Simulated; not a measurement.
Choice of functional: CdPd

```yaml
crystal:
  lattice:
    - [3.02760, 0.00000, 0.00000]
    - [0.00000, 3.02760, 0.00000]
    - [0.00000, 0.00000, 3.63100]
  atoms:
    - { symbol: Cd, position: [0.00000, 0.00000, 0.00000] }
    - { symbol: Pd, position: [0.50000, 0.50000, 0.50000] }
```

Atom numbers follow the list: Cd1, Pd2.

The cell comes from COD entry 1524979, which wasn't checked; take it as a given geometry.

Spin polarisation is left out, and whether a magnetic state lies lower isn't shown here.

One fixed cell is solved with several functionals by LAPW (all electrons), scalar-relativistically. A positive pressure means that the functional wants a larger cell.

The runs use a Γ-centred 11×11×9 k mesh, Fermi–Dirac smearing of 0.05 eV, basis error target 0.5 meV/atom, no spin polarisation.

Q: One of the runs gave P (GPa) = 6.09, lowest level at Γ above −25 eV, from the valence-band top or, without a gap, the Fermi level (eV) = -9.44. Which setting was it?
A. r²SCAN
B. LDA
C. PBE
D. PBEsol

A: C. The full set:
| setting | P (GPa) | lowest level at Γ above −25 eV, from the valence-band top or, without a gap, the Fermi level (eV) |
| --- | --- | --- |
| PBE | 6.09 | -9.44 |
| LDA | -6.19 | -9.35 |
| PBEsol | -1.41 | -9.35 |
| r²SCAN | 2.09 | -9.97 |

Run times: 4 timed runs behind this (inputs of 2 atoms) needed 41 to 50 s of wall time each, on one thread of Arm Neoverse V1. Launch command: `dft run input.yaml --threads 1 --pin off --max-ram 2048MiB --backend cpu --events-out ev --progress --plain --runs-dir out`. The hosts were shared with other jobs. The program was a development build.
